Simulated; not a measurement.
MgF2:
Space group Pa-3 (No. 205); a = b = c = 4.9540 Å, α = β = γ = 90.00°

```
atom  site  symmetry       x       y       z
----  ----  --------  ------  ------  ------
Mg      4a      .-3.  0.0000  0.0000  0.0000
F       8c       .3.  0.3401  0.3401  0.3401
```

This is the PBEsol-relaxed structure.

Problem. All from the unnamed program at the PBEsol level (PAW), unless another level is named. Give the hole effective mass, band 3 of 3 at the edge.

Solution. 1.4 along [100], 1.4 along [110], 1.4 along [111] (mₑ).

Problem. Give the hole effective mass, band 2 of 3 at the edge.

Solution. 4.4 along [100], 7.2 along [110], 7.1 along [111] (mₑ).

Problem. Give the band gap.

Solution. 6.82 eV (direct).

The workflow started from a Materials Project entry (that database holds measured and hypothetical structures alike); the Crystallography Open Database copy checked does not list it. It is not the phase usual at ambient conditions (space group No. 136). The PBEsol relaxation kept the symmetry of its start; its stability against distortions is not shown here.

Potentials: the later of the program's two PAW sets.
